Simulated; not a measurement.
## AlCo and its competing phases

Theory: DFT PBE, scalar-relativistic, plane waves, PAW. All cells share a 420 eV cutoff and Γ-centred k meshes spaced at most about 0.3 Å⁻¹ (about 0.25 or finer for metals, 2π included). Spin is collinear in cells that carry moments; the others ran without spin or lost their moments.

Energies over the elements count from the elements' standard structures at the same level, with no fitted energy shifts.

These are static total energies at zero pressure. Another magnetic order may lie lower.

The competitors are the elements and 6 reference phases of this chemical system (from databases or known types: Al3Co, Al5Co2, Al9Co2, AlCo, AlCo3, AlCo4), relaxed at the same level; some compounds that the Crystallography Open Database lists (Al13Co4) aren't among them, so the margin is a lower bound.

The candidate was reached from: random cell.

```
CELL_PARAMETERS angstrom
4.03868 0.00000 0.00000
0.00000 4.90081 0.00000
0.00000 0.00000 4.50847
ATOMIC_POSITIONS crystal
Al 0.50000 0.24764 0.54282
Al 0.50000 0.75236 0.54282
Al 0.00000 0.50000 0.21350
Co 0.00000 0.00000 0.34867
Co 0.00000 0.00000 0.85046
Co 0.50000 0.50000 0.00173
```

Question: Is it stable, and against what?

Answer: Not the lowest form: another structure of the same formula lies lower. Its formation energy is 0.225 eV/atom. The lowest competing phase at this composition is this:

```json
{"phase": "AlCo", "space group": "Pm-3m (No. 221)", "source": "Materials Project", "share of atoms": "1.0000", "ΔE_f (eV/atom)": "-0.592"}
```

The candidate lies 0.82 eV/atom above this phase. Its margin to the true hull is at least that. The candidate matches no cell in the subsets of the Crystallography Open Database and the Materials Project at hand. A phase this far over the hull is unlikely to be made. It carries parallel moments up to 1.0 μB.
